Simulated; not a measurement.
HfO₂:
```cif
data_Hf8O16
_chemical_formula_sum 'Hf8 O16'
_space_group_name_H-M_alt 'Pbca'
_space_group_IT_number 61
_space_group_name_Hall '-P 2ac 2ab'
_cell_length_a 5.06356
_cell_length_b 10.01259
_cell_length_c 5.23008
_cell_angle_alpha 90.000
_cell_angle_beta 90.000
_cell_angle_gamma 90.000
loop_
_atom_site_label
_atom_site_type_symbol
_atom_site_symmetry_multiplicity
_atom_site_Wyckoff_symbol
_atom_site_fract_x
_atom_site_fract_y
_atom_site_fract_z
_atom_site_occupancy
Hf1 Hf 8 c 0.25466 0.11550 0.03505 1
O1 O 8 c 0.49764 0.47711 0.23850 1
O2 O 8 c 0.12749 0.21016 0.37420 1
```

Relaxed at zero pressure with r²SCAN (plane waves, PAW).

Question: The volume is raised by 3 % and shape and atoms relax at that volume. What pressure results, and how do the axes share the change?

Answer: -6.7 GPa; a 1.1 %, b 1.1 %, c 0.8 %; the energy rises by 7 meV/atom.

Question: The gap sampled on the k-mesh is 4.84 eV before. And after?

Answer: 4.71 eV.

Question: Give the new structure.

Answer: 
Space group Pbca (No. 61); a = 5.1187 Å, b = 10.1181 Å, c = 5.2734 Å, α = β = γ = 90.00°

| atom | site | symmetry | x | y | z |
|---|---|---|---|---|---|
| Hf | 8c | 1 | 0.2534 | 0.1158 | 0.0357 |
| O | 8c | 1 | 0.4982 | 0.4785 | 0.2388 |
| O | 8c | 1 | 0.1217 | 0.2120 | 0.3708 |

The phase is kept; no other phase was compared at this pressure.

The workflow started from a Materials Project entry (that database holds measured and hypothetical structures alike); the Crystallography Open Database files this formula in space group No. 61, but the cells were not matched. It is not the phase usual at ambient conditions (monoclinic, space group No. 14). The r²SCAN relaxation kept the symmetry of its start; whether a distortion lowers the energy is not shown. No spin polarisation was allowed. Spin–orbit coupling is left out wherever it is not named.

Potentials: the earlier of the program's two PAW sets. The files were generated under PBE; for other functionals the program regenerates the frozen cores, and for LDA and PBEsol the local potential too.
